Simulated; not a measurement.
SiGe:
```cif
data_GeSi
_chemical_formula_sum 'Ge1 Si1'
_space_group_name_H-M_alt 'P 1'
_space_group_IT_number 1
_cell_length_a 3.55641
_cell_length_b 3.55641
_cell_length_c 3.22978
_cell_angle_alpha 90.000
_cell_angle_beta 90.000
_cell_angle_gamma 120.000
loop_
_space_group_symop_operation_xyz
  'x, y, z'
loop_
_atom_site_label
_atom_site_type_symbol
_atom_site_fract_x
_atom_site_fract_y
_atom_site_fract_z
_atom_site_occupancy
Ge1 Ge 0.00000 0.00000 0.00000 1
Si1 Si 0.66667 0.33333 0.50000 1
```

Relaxed with PBEsol.

Problem. Decompose the optical modes at the zone centre into irreducible representations, and say which are infrared and Raman allowed.

Solution. Point group -6m2: Γ_opt = A2'' + E'. Infrared: A2'', E'. Raman: E'.

Problem. Assign frequencies (DFPT, plane-wave PAW PBEsol).

Solution. A2'' 162, E' 236 cm⁻¹.

Space group P-6m2. The cell is a constructed one: a structure type filled with these elements; neither database checked (COD, Materials Project) lists it. Whether it is the stable phase at ambient conditions was not checked. The cell was relaxed with PBEsol under the symmetry of its start; of distortions, only those at the zone centre were tested. As this level gives no gap, phonon frequencies hold no LO–TO term and depend on the k-mesh and smearing (Fermi–Dirac, 0.1 eV here).

Potentials: the earlier of the program's two PAW sets. The files were generated under PBE; for other functionals the program regenerates the frozen cores, and for LDA and PBEsol the local potential too.
